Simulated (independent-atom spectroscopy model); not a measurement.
## X-ray reflectivity of SrTiO₃ / CdTe / AlAs / GaAs

Calculated: specular X-ray reflectivity by Parratt recursion with Névot-Croce roughness and Henke factors; no beam divergence or background; θ is the grazing angle of incidence, not 2θ. Photon energy 8047.8 eV; layers from the top.

```tsv
layer	density (g/cm³)	thickness (nm)	roughness of its top (nm)
SrTiO₃	4.62	51.6	0.91
CdTe	5.48	21.3	0.74
AlAs	3.33	3.9	0.92
GaAs	5.32	substrate	0.82
```

| θ (°) | log₁₀ R |
| --- | --- |
| 0.06 | -0.01 |
| 0.07 | -0.01 |
| 0.08 | -0.01 |
| 0.09 | -0.01 |
| 0.1 | -0.01 |
| 0.11 | -0.02 |
| 0.12 | -0.02 |
| 0.13 | -0.02 |
| 0.14 | -0.02 |
| 0.15 | -0.02 |
| 0.16 | -0.03 |
| 0.17 | -0.03 |
| 0.18 | -0.03 |
| 0.19 | -0.03 |
| 0.2 | -0.04 |
| 0.21 | -0.04 |
| 0.22 | -0.04 |
| 0.23 | -0.05 |
| 0.24 | -0.06 |
| 0.25 | -0.06 |
| 0.26 | -0.07 |
| 0.27 | -0.09 |
| 0.28 | -0.11 |
| 0.29 | -0.16 |
| 0.3 | -0.30 |
| 0.31 | -0.52 |
| 0.32 | -0.61 |
| 0.33 | -1.02 |
| 0.34 | -0.84 |
| 0.35 | -0.98 |
| 0.36 | -1.26 |
| 0.37 | -1.18 |
| 0.38 | -1.30 |
| 0.39 | -1.59 |
| 0.4 | -1.41 |
| 0.41 | -1.29 |
| 0.42 | -1.53 |
| 0.43 | -2.12 |
| 0.44 | -1.83 |
| 0.45 | -1.52 |

The reflectivity stays below one half from 0.3° on. Away from its ends the grid shows 4 minima deeper than 0.02 in log₁₀ R, and log₁₀ R is -1.5 at 0.45°.
